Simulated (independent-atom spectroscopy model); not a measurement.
Model calculation of the angle-resolved photoelectron peak ratio of a uniform film on a substrate, with effective attenuation lengths from TPP-2M inelastic mean free paths (nominal band gaps) corrected for elastic scattering by the single-scattering albedo, Dirac-Hartree-Slater cross sections, magic-angle geometry in the dipole approximation. Angles are from the surface normal. Film IrO₂ (11.25 g/cm³) on GaAs (5.32 g/cm³), photon energy 1253.6 eV, peaks Ir 4d5/2 (film) and As 3p3/2 (substrate).

Attenuation lengths: 1.13 nm for the film peak in the film, 1.27 nm for the substrate peak in the film and 1.98 nm in the substrate.

Task: The model is R = R∞·[1 − exp(−d/(L_f cos θ))]/exp(−d/(L_s cos θ)), with L_f and L_s the lengths of the film and substrate peaks in the film, and R∞ = 2.875 the ratio of the two bulk signals. How thick is the film?

```tsv
emission angle (°)	film/substrate ratio
0	2.22
10	2.27
20	2.41
30	2.68
40	3.15
45	3.52
50	4.03
55	4.76
```

Result: d = 0.68 nm. At normal emission 1 − exp(−d/L_f) = 0.453 and exp(−d/L_s) = 0.585, which gives R ≈ 2.22.
